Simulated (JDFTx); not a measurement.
An input for a modified build of JDFTx (LiF(100), linear PCM (GLSSA13), water, 2 M NaF; bohr, hartree) and the course of its log:

```
lattice \
  5.4564349721 0.0000000000 0.0000000000 \
  0.0000000000 5.4564349721 0.0000000000 \
  0.0000000000 0.0000000000 41.7629473542
coords-type Lattice
ion F 0.0000000000 0.0000000000 -0.1396839687 0
ion F 0.5000000000 0.5000000000 -0.0461248789 0
ion F 0.0000000000 0.0000000000 0.0461248789 0
ion F 0.5000000000 0.5000000000 0.1396839687 0
ion Li 0.5000000000 0.5000000000 -0.1366716145 0
ion Li 0.0000000000 0.0000000000 -0.0465532336 0
ion Li 0.5000000000 0.5000000000 0.0465532336 0
ion Li 0.0000000000 0.0000000000 0.1366716145 0
ion-species pseudo/f_pbe_v1.4.upf
ion-species pseudo/li_pbe_v1.4.upf
elec-cutoff 20 100
elec-ex-corr gga-PBE
coulomb-interaction Slab 001
coulomb-truncation-embed 0 0 0
kpoint-folding 6 6 1
elec-smearing Fermi 0.003
elec-n-bands 26
target-mu 0.004042
electronic-scf nIterations 100 energyDiffThreshold 1e-07
fluid LinearPCM
pcm-variant GLSSA13
fluid-solvent H2O
fluid-cation Na+ 2
fluid-anion F- 2
fluid-minimize nIterations 400 knormThreshold 1e-12
wavefunction read f0.wfns
elec-initial-eigenvals f0.eigenvals
elec-initial-fillings read f0.fillings
fluid-initial-state f0.fluidState
dump-name f0_u0.$VAR
dump End State Ecomponents EigStats BandEigs Forces ElecDensity IonicPositions Fillings Kpoints Dtot FluidDebug BoundCharge FluidDensity
```

```
[one cycle in 5 is shown, and the last three; fluid-solver lines are left out]
	FillingsUpdate:  mu: +0.004042000  nElectrons: 40.182345
SCF: Cycle:  0   G: -126.905175056270139   dG: -7.859e-03   |Residual|: 7.054e-03   |deigs|: 5.754e-09
	FillingsUpdate:  mu: +0.004042000  nElectrons: 40.071545
SCF: Cycle:  5   G: -126.900135050331912   dG: +3.296e-03   |Residual|: 3.289e-03   |deigs|: 3.117e-03
	FillingsUpdate:  mu: +0.004042000  nElectrons: 40.063876
SCF: Cycle: 10   G: -126.899868941988700   dG: +1.022e-06   |Residual|: 3.036e-03   |deigs|: 3.507e-06
	FillingsUpdate:  mu: +0.004042000  nElectrons: 40.520452
SCF: Cycle: 15   G: -126.925580138332506   dG: -2.463e-02   |Residual|: 1.867e-02   |deigs|: 8.086e-03
	FillingsUpdate:  mu: +0.004042000  nElectrons: 40.066569
SCF: Cycle: 20   G: -126.899971553658901   dG: +7.926e-03   |Residual|: 2.816e-03   |deigs|: 4.322e-03
	FillingsUpdate:  mu: +0.004042000  nElectrons: 40.093029
SCF: Cycle: 25   G: -126.901366629816479   dG: +9.741e-05   |Residual|: 3.648e-03   |deigs|: 1.496e-04
	FillingsUpdate:  mu: +0.004042000  nElectrons: 40.118731
SCF: Cycle: 30   G: -126.903126918902586   dG: +5.069e-04   |Residual|: 7.461e-03   |deigs|: 4.367e-04
	FillingsUpdate:  mu: +0.004042000  nElectrons: 40.319540
SCF: Cycle: 35   G: -126.915719005464794   dG: +8.293e-03   |Residual|: 1.221e-02   |deigs|: 5.924e-03
	FillingsUpdate:  mu: +0.004042000  nElectrons: 40.197768
SCF: Cycle: 40   G: -126.908360086466629   dG: -7.285e-03   |Residual|: 1.005e-02   |deigs|: 1.901e-03
	FillingsUpdate:  mu: +0.004042000  nElectrons: 40.110502
SCF: Cycle: 45   G: -126.902116128149416   dG: +1.153e-02   |Residual|: 4.105e-03   |deigs|: 3.899e-03
	FillingsUpdate:  mu: +0.004042000  nElectrons: 40.100178
SCF: Cycle: 50   G: -126.901642291787113   dG: +1.008e-03   |Residual|: 3.771e-03   |deigs|: 1.076e-03
	FillingsUpdate:  mu: +0.004042000  nElectrons: 40.075290
SCF: Cycle: 55   G: -126.900294154439578   dG: +1.569e-04   |Residual|: 3.094e-03   |deigs|: 1.776e-04
	FillingsUpdate:  mu: +0.004042000  nElectrons: 40.152906
SCF: Cycle: 60   G: -126.904653565229395   dG: -2.269e-03   |Residual|: 6.169e-03   |deigs|: 8.834e-04
	FillingsUpdate:  mu: +0.004042000  nElectrons: 40.071639
SCF: Cycle: 65   G: -126.900521146770032   dG: -1.920e-05   |Residual|: 3.799e-03   |deigs|: 1.827e-04
	FillingsUpdate:  mu: +0.004042000  nElectrons: 40.512670
SCF: Cycle: 70   G: -126.922435599274749   dG: -2.276e-02   |Residual|: 1.992e-02   |deigs|: 8.308e-03
	FillingsUpdate:  mu: +0.004042000  nElectrons: 40.112819
SCF: Cycle: 75   G: -126.902596190663189   dG: +1.305e-03   |Residual|: 4.909e-03   |deigs|: 4.804e-04
	FillingsUpdate:  mu: +0.004042000  nElectrons: 40.127763
SCF: Cycle: 80   G: -126.903310804982610   dG: +9.348e-03   |Residual|: 5.224e-03   |deigs|: 2.188e-03
	FillingsUpdate:  mu: +0.004042000  nElectrons: 40.338488
SCF: Cycle: 85   G: -126.915771655249969   dG: -1.030e-04   |Residual|: 1.264e-02   |deigs|: 1.496e-03
	FillingsUpdate:  mu: +0.004042000  nElectrons: 40.138229
SCF: Cycle: 90   G: -126.903596484610276   dG: +8.897e-03   |Residual|: 5.182e-03   |deigs|: 2.500e-03
	FillingsUpdate:  mu: +0.004042000  nElectrons: 40.169201
SCF: Cycle: 95   G: -126.905859376658555   dG: -3.074e-03   |Residual|: 7.196e-03   |deigs|: 9.555e-04
	FillingsUpdate:  mu: +0.004042000  nElectrons: 40.356838
SCF: Cycle: 97   G: -126.918900438698813   dG: -3.840e-03   |Residual|: 1.692e-02   |deigs|: 1.872e-03
	FillingsUpdate:  mu: +0.004042000  nElectrons: 40.349546
SCF: Cycle: 98   G: -126.918209409599015   dG: +6.910e-04   |Residual|: 1.559e-02   |deigs|: 3.879e-04
	FillingsUpdate:  mu: +0.004042000  nElectrons: 40.340328
SCF: Cycle: 99   G: -126.918036370971294   dG: +1.730e-04   |Residual|: 1.581e-02   |deigs|: 9.112e-04
SCF: None of the convergence criteria satisfied after 100 iterations.
IonicMinimize: Iter:   0  G: -126.918036370971294  |grad|_K:  0.000e+00
IonicMinimize: Converged (|grad|_K<1.000000e-04).
```

This run gave no converged result. The electronic loop ended without meeting its threshold, so the last energy, electron count and forces aren't results.
